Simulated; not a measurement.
Input:

FeRh:
```cif
data_FeRh
_chemical_formula_sum 'Rh1 Fe1'
_space_group_name_H-M_alt 'P 1'
_space_group_IT_number 1
_cell_length_a 2.99272
_cell_length_b 2.99272
_cell_length_c 2.99272
_cell_angle_alpha 90.000
_cell_angle_beta 90.000
_cell_angle_gamma 90.000
loop_
_space_group_symop_operation_xyz
  'x, y, z'
loop_
_atom_site_label
_atom_site_type_symbol
_atom_site_fract_x
_atom_site_fract_y
_atom_site_fract_z
_atom_site_occupancy
Rh1 Rh 0.50000 0.50000 0.50000 1
Fe1 Fe 0.00000 0.00000 0.00000 1
```
The run is spin-polarised.

This is the r²SCAN-relaxed structure.

**Question.** All from r²SCAN in a plane-wave PAW code, unless another level is named. Predict the Bader charges.

**Answer.** Rh -0.67, Fe +0.67 e.

Space group Pm-3m (CsCl type). The workflow started from an entry of the Crystallography Open Database (COD). Its standing as an ambient phase is unchecked. The r²SCAN relaxation kept the symmetry of its start; whether a distortion lowers the energy is not shown. Spin order of the final state: ferromagnetic, chosen from 5 collinear starts compared on coarse meshes (ties went to the first, and starts can fall back to one state), not a proven ground state. Other orbital occupations within this spin state were not tried. For itinerant 3d metals, meta-GGAs of the SCAN family and hybrids are commonly reported to give too large moments.

Potentials: the later of the program's two PAW sets.
